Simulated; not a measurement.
Polymorphs of Sb, each relaxed with the unnamed program at the PBEsol level (PAW):

A: A7 (α-As type) (R-3m)
a = b = 4.3220 Å, c = 11.0638 Å, α = β = 90.00°, γ = 120.00°

```csv
atom,site,symmetry,x,y,z
Sb,6c,3m,0.0000,0.0000,0.2643
```

B: simple cubic (Pm-3m)
a = b = c = 3.0608 Å, α = β = γ = 90.00°

```
atom  site  symmetry       x       y       z
----  ----  --------  ------  ------  ------
Sb      1a      m-3m  0.0000  0.0000  0.0000
```

Problem. Rank these by energy per atom at 0 K (lowest first), as PBEsol gives it.

Solution. A (+0 meV/atom), B (+14 meV/atom)

Not the usual ambient phase: B. All cells were relaxed under the symmetry of their starts (and spin orders); stability against distortions was not tested throughout. Spin–orbit coupling is left out wherever it is not named.

Energies hold the estimated change up to a 700 eV cutoff; steps of a few meV lie near the error of the meshes.

Potentials: the earlier of the program's two PAW sets. The files were generated under PBE; for other functionals the program regenerates the frozen cores, and for LDA and PBEsol the local potential too.
